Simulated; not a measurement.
**How the vibrations of BN change with volume**

Level of theory: DFT LDA, scalar-relativistic, plane waves, PAW. Settings: 420 eV plane-wave cutoff, Γ-centred 12×12×12 mesh, fixed occupations. No spin polarisation. Phonons by linear response, acoustic sum rule imposed.

Relaxed structure:
```cif
data_structure
_symmetry_space_group_name_H-M 'F-43m'
_symmetry_Int_Tables_number 216
_cell_length_a 3.5805
_cell_length_b 3.5805
_cell_length_c 3.5805
_cell_angle_alpha 90.000
_cell_angle_beta 90.000
_cell_angle_gamma 90.000
_cell_volume 45.90
loop_
_atom_site_label
_atom_site_type_symbol
_atom_site_symmetry_multiplicity
_atom_site_Wyckoff_symbol
_atom_site_fract_x
_atom_site_fract_y
_atom_site_fract_z
_atom_site_occupancy
B1 B 4 a 0.00000 0.00000 0.00000 1
N1 N 4 c 0.25000 0.25000 0.25000 1
```

Cells at 0.98 and 1.02 times the equilibrium volume were relaxed in shape and atoms as far as symmetry leaves them free; γ = −d ln ν / d ln V, modes matched by rank.

Question: Give the optical frequencies at Γ without the LO field (cm⁻¹) at the three volumes and the mode Grüneisen parameters.

Answer:
| 0.98 V | V | 1.02 V | γ | degeneracy |
| --- | --- | --- | --- | --- |
| 1095 | 1068 | 1042 | 1.24 | 3 |

Question: What pressures hold the two strained cells, and what bulk modulus follows?

Answer: 8.42 GPa at 0.98 V and -7.69 GPa at 1.02 V, so B = −dP/d ln V ≈ 403 GPa.

Question: How does the gap respond?

Answer: It is 4.42, 4.39 and 4.37 eV at 0.98, 1 and 1.02 V: dE_g/d ln V = -1.1 eV.

Question: And the dielectric constants (a third of the trace)?

Answer: ε∞: 4.55, 4.57, 4.58; ε0: 6.6, 6.7, 6.8, in order of rising volume.

Wall time of the runs, where recorded: LDA single point (2 runs, 2 atoms), 1.9 to 2.7 s each on one thread of AMD EPYC 7571; LDA cell relaxation (2 atoms), 4.2 s on one thread of Arm Neoverse N1; LDA phonon run (3 runs), 25 to 27 s each on one thread of AMD EPYC 7571. The times give a sense of scale, and aren't a controlled comparison. The hosts were shared with other jobs. The program was a development build.
